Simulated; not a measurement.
hypothetical SnSe$_{2}$ (2H-MoS2 type, space group P6_3/mmc)

```xyz
6
Lattice="3.8335 0.0000 0.0000 -1.9167 3.3199 0.0000 0.0000 0.0000 11.5066" Properties=species:S:1:pos:R:3 pbc="T T T"
Sn     0.0000     2.2132     2.8766
Sn     1.9167     1.1066     8.6299
Se     0.0000     2.2132     6.8919
Se     1.9167     1.1066     1.1386
Se     1.9167     1.1066     4.6147
Se     0.0000     2.2132    10.3680
```

E(V) scan at fixed shape, V₀ the volume above. The atoms relax within the cell's symmetry.

These are PBE-D3(BJ) (plane waves to 420 eV, PAW, scalar-relativistic) values and carry that method's errors. k mesh 14×14×4 (Γ-centred), Fermi-Dirac smearing 0.05 eV. The energy includes the smearing's −TS. With the shape held, the modulus is that of even scaling; a crystal free to change shape is softer. SnSe2 was placed on the 2H-MoS2 prototype; in this space group it isn't among the measured cells at hand, so it is a hypothetical phase, unless it forms under other conditions; the measured ambient cells at hand have space group No. 164. SnSe2 was relaxed with its symmetry unable to fall. ΔE is measured from the relaxed starting cell. The last digit holds for this mesh only.

```json
[
 {"V (Å³/atom)": "22.942", "ΔE (meV/atom)": "17.0"},
 {"V (Å³/atom)": "23.308", "ΔE (meV/atom)": "9.2"},
 {"V (Å³/atom)": "23.674", "ΔE (meV/atom)": "4.0"},
 {"V (Å³/atom)": "24.040", "ΔE (meV/atom)": "1.0"},
 {"V (Å³/atom)": "24.407", "ΔE (meV/atom)": "0.0"},
 {"V (Å³/atom)": "24.773", "ΔE (meV/atom)": "0.9"},
 {"V (Å³/atom)": "25.139", "ΔE (meV/atom)": "3.5"},
 {"V (Å³/atom)": "25.505", "ΔE (meV/atom)": "7.6"},
 {"V (Å³/atom)": "25.871", "ΔE (meV/atom)": "13.1"}
]
```

### Question
What is the fitted pressure derivative B₀′?

### Answer
5.4.

### Question
What bulk modulus at fixed cell shape B₀ follows from a third-order Birch-Murnaghan fit?

### Answer
54.2 GPa.

(Under strain, the slope of the energy per volume gives the stress and its curvature an elastic modulus.)
